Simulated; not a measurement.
Input for the program (plane-wave DFT, PAW):

```yaml
crystal:
  lattice:
    - [7.5060236259, 0.0, 0.0]
    - [0.0, 7.5060236259, 0.0]
    - [0.0, 0.0, 7.5060236259]
  atoms:
    - { symbol: Cs, position: [0.0, 0.0, 0.0] }
    - { symbol: Rb, position: [0.0, 0.5, 0.5] }
    - { symbol: Rb, position: [0.5, 0.0, 0.5] }
    - { symbol: Rb, position: [0.5, 0.5, 0.0] }
basis:
  ecutwfc: 420
kpoints:
  mp_grid: { grid: [6, 6, 6] }
hamiltonian:
  xc: pbesol
scf:
  occupations: { method: gaussian, width: 0.1 }
output:
  forces: true
  stress: true
  eigenvalues: true
  populations: true
```

Command:
```bash
dft run input.yaml --threads 1 --pin off --max-ram 1331MiB --backend cpu --events-out ev --progress --plain --runs-dir out
```

The calculation used DFT PBEsol, scalar-relativistic, plane waves, PAW.

Abridged output:

```
Pseudopotentials: kind: paw
Pseudopotential: Cs, paw, valence charge 9, recommended cutoff 420 eV (normal)
Pseudopotential: Rb, paw, valence charge 9, recommended cutoff 420 eV (normal)
Functional definition: PBEsol
Crystal: 4 atoms, lattice volume = 422.892 Å³
Basis set: ecut = 420 eV, 8289 PW (Γ), exchange–correlation on 108×108×108 points (8 copies of the dense FFT grid, shifted against one another)
Bands: 22, of which v1, the nominal top of the filled ones, is band 18 counted from 1 (17 counted from 0)
Symmetry: 48 space group operations
Space group: Pm-3m (ITA 221), of the structure as read, at distance tolerance 7.5e-5 Å
k-points: 20 of 216
Initial density: superposition of atomic densities (neutral atoms: chi_scale 0, normalization atom), corrected by the library's trained network
Initial wavefunctions: pseudopotential atomic-orbital guess
Functional: x = pbesol(κ = 0.804, μ = 0.12345679), c = pbesol(β = 0.046)
SCF iter   1: F=—  HF=-15236.729162 eV  |F-HF|=—  |Δ(HF+E_count)|=         —  Δρ=6.69e-4  dr2=3.15e-3  ethr=1.77e-3  ⟨swp⟩=7.7  Hψ=2152  notcnv=0
SCF iter   2: F=—  HF=-15236.728400 eV  |F-HF|=—  |Δ(HF+E_count)|=   7.62e-4  Δρ=3.12e-4  dr2=1.92e-3  ethr=8.74e-6  ⟨swp⟩=2.4  Hψ=912  notcnv=0
SCF iter   3: F=—  HF=-15236.728223 eV  |F-HF|=—  |Δ(HF+E_count)|=   1.77e-4  Δρ=1.41e-4  dr2=5.70e-4  ethr=5.32e-6  ⟨swp⟩=1.9  Hψ=489  notcnv=0
SCF iter   4: F=—  HF=-15236.728041 eV  |F-HF|=—  |Δ(HF+E_count)|=   1.82e-4  Δρ=4.70e-5  dr2=3.73e-5  ethr=1.58e-6  ⟨swp⟩=1.9  Hψ=488  notcnv=0
SCF iter   5: F=—  HF=-15236.728187 eV  |F-HF|=—  |Δ(HF+E_count)|=   1.46e-4  Δρ=1.48e-5  dr2=3.69e-6  ethr=1.04e-7  ⟨swp⟩=2.4  Hψ=626  notcnv=0
SCF iter   6: F=—  HF=-15236.728187 eV  |F-HF|=—  |Δ(HF+E_count)|=   2.92e-7  Δρ=7.73e-6  dr2=6.52e-7  ethr=1.02e-8  ⟨swp⟩=2.5  Hψ=655  notcnv=0
SCF iter   7: F=-15236.728187 eV  HF=-15236.728187 eV  |F-HF|=8.16e-9  |Δ(HF+E_count)|=   9.54e-8  Δρ=3.66e-6  dr2=8.12e-8  ethr=2.78e-10  ⟨swp⟩=6.8  Hψ=2497  notcnv=0
SCF 1 converged in 7 iterations: F = -15236.728187 eV  dr2 = 8.12e-8
SCF converged after 7 iterations
Free energy (F): -15236.728187 eV
Harris-Foulkes:  -15236.728187 eV  (|F-HF|=8.16e-9)
Internal energy: -15236.707226 eV  (E = F + TS)
E sigma→0 (E₀):  -15236.717707 eV
Entropy (-TS):   -0.020960 eV (-5.240 meV/atom)
Fermi energy:    1.583650 eV
--- Per-component energies (eV) ---
  E_band       = -463.635753
  E_kinetic    = 712.473150
  E_local      = -2601.849982  (includes V_loc(G=0)·N_el)
  E_nonlocal   = 556.431911
  E_hartree    = 765.772982
  E_xc         = -553.815532
  E_vxc        = -526.073533  (∫ρ·V_xc dr)
  E_paw        = -12691.338938  (= ΣΔE_a)
  E_vpaw       = -136.164804  (= ΣTr[D̂ρ^β])
  E_aug_tail   = -0.000005  (compensation charges beyond the density's cutoff)
  E_ewald      = -1424.895985
  E_core_change = 0.515172  (= ΣΔE_core)
  E_smearing   = -0.020960  (= −TS)
--- Forces (eV/Å), atoms counted from 1 ---
  atom   1  Cs     0.00000000     0.00000000     0.00000000
  atom   2  Rb     0.00000000     0.00000000     0.00000000
  atom   3  Rb     0.00000000     0.00000000     0.00000000
  atom   4  Rb     0.00000000     0.00000000     0.00000000
--- Stress (GPa, compression-positive) ---
       -0.289565       0.000000       0.000000
        0.000000      -0.289565       0.000000
        0.000000       0.000000      -0.289565
  P = ⅓ Tr σ = -0.2896 GPa (-2.896 kbar)
--- Band table (eV; the first three rows and the last of 20) ---
  k-point 0: bands = ["-27.3125", "-27.3108", "-27.3108", "-22.2261", "-11.4138", "-11.4138", "-11.4138", "-11.3943", "-11.3943", "-11.3943", "-11.3747", "-11.3747", "-11.3747", "-9.0029", "-9.0029", "-9.0029", "-0.1710", "2.0716", "2.0716", "2.3927", "2.9097", "2.9097"]
  k-point 1: bands = ["-27.3124", "-27.3109", "-27.3108", "-22.2261", "-11.4124", "-11.4124", "-11.4115", "-11.3947", "-11.3947", "-11.3944", "-11.3772", "-11.3757", "-11.3757", "-9.0036", "-9.0030", "-9.0030", "-0.0770", "1.7778", "2.1536", "2.3861", "2.8968", "2.8968"]
  k-point 2: bands = ["-27.3122", "-27.3111", "-27.3108", "-22.2261", "-11.4089", "-11.4089", "-11.4056", "-11.3961", "-11.3961", "-11.3946", "-11.3835", "-11.3778", "-11.3778", "-9.0051", "-9.0031", "-9.0031", "0.1982", "1.1892", "2.3667", "2.6324", "2.8710", "2.8710"]
  k-point 19: bands = ["-27.3114", "-27.3114", "-27.3114", "-22.2261", "-11.4202", "-11.4139", "-11.4139", "-11.4139", "-11.3815", "-11.3815", "-11.3815", "-11.3728", "-11.3728", "-9.0043", "-9.0043", "-9.0043", "1.6317", "1.6317", "1.6317", "1.9441", "2.1923", "2.2723"]
--- Löwdin populations: 4 sites ---
  site symbol q [e]
     0     Cs      8.8665
     1     Rb      9.0028
     2     Rb      9.0028
     3     Rb      9.0028
  spilling = 0.003473 (of n_electrons = 36.000000)
```

The calculation finished and met its thresholds.

Run time: the PBEsol single point behind this (4 atoms in its input) took 7.5 s of wall time on one thread (processor not recorded). The program was a development build.
